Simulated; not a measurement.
**Na: stiffness from a series of strains**

```yaml
crystal:
  lattice:
    - [3.76700, 0.00000, 0.00000]
    - [-1.88350, 3.26232, 0.00000]
    - [0.00000, 0.00000, 6.15400]
  atoms:
    - { symbol: Na, position: [0.33333, 0.66667, 0.25000] }
    - { symbol: Na, position: [0.66667, 0.33333, 0.75000] }
```

Atom numbers follow the list: Na1, Na2.

The cell is a measured one (Crystallography Open Database entry 9011000); the temperature and pressure of the measurement aren't taken into account, and nothing was relaxed.

Computed with DFT, LDA, all-electron LAPW, scalar-relativistic.

Settings: a Γ-centred 11×11×6 k mesh, Fermi–Dirac smearing of 0.05 eV, basis error target 0.5 meV/atom, no spin polarisation.

The strain is applied along the Cartesian axes of the cell as listed (the other components stay zero). Fractional coordinates are held (clamped ions).

σ is the change of stress from the unstrained cell, whose pressure is -0.89 GPa (positive in compression); in σ tension is positive, so slopes are stress–strain coefficients at that pressure. In a metal the k mesh adds noise.

Only quantities that a quadratic follows smoothly over the whole series are listed; rougher ones are left out.

```
    εzz  σzz (GPa)  σxx (GPa)
-0.0200      -0.19      -0.09
 0.0000       0.00       0.00
 0.0100       0.11       0.03
 0.0200       0.23       0.05
```

Task: Fit the series and read off the stiffness at zero strain.

Result: Least-squares fits y = p0 + p1 x + p2 x² to the rows give σzz (GPa): p1 = 10.5, p2 = 50; σxx (GPa): p1 = 3.5, p2 = -50. So C33 = 10 GPa and C13 = 3 GPa, for these axes.

Task: One run, at εzz = -0.0100, is withheld. Predict its row.

Result: The fits give -0.10, -0.04; the run gave -0.10, -0.04.

Cost: 5 timed runs behind this (inputs of 2 atoms) took 4.7 to 7.2 s of wall time each (median 5.1 s), on one thread of AMD EPYC 7R43 (Zen 3) or Arm Neoverse V1. Launch command: `dft run input.yaml --threads 1 --pin off --max-ram 3072MiB --backend cpu --events-out ev --progress --plain --runs-dir out`. The hosts were shared, so the times are rough. The program was a development build.
